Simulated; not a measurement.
CdTe (zinc blende, F-43m), a = 6.6183 Å, b = 6.6183 Å, c = 6.6183 Å, α = 90.00°, β = 90.00°, γ = 90.00°; the cell used has 2 atoms.

This is the PBE-relaxed structure.

All from PBE in a plane-wave PAW code, unless another level is named. Give the Bader charges.

Te -0.53, Cd +0.53 e.

The cell was relaxed with PBE under the symmetry of its start; of distortions, only those at the zone centre were tested. Scalar-relativistic: spin–orbit coupling is off unless named, which matters more the heavier the elements.

Potentials: the later of the program's two PAW sets.
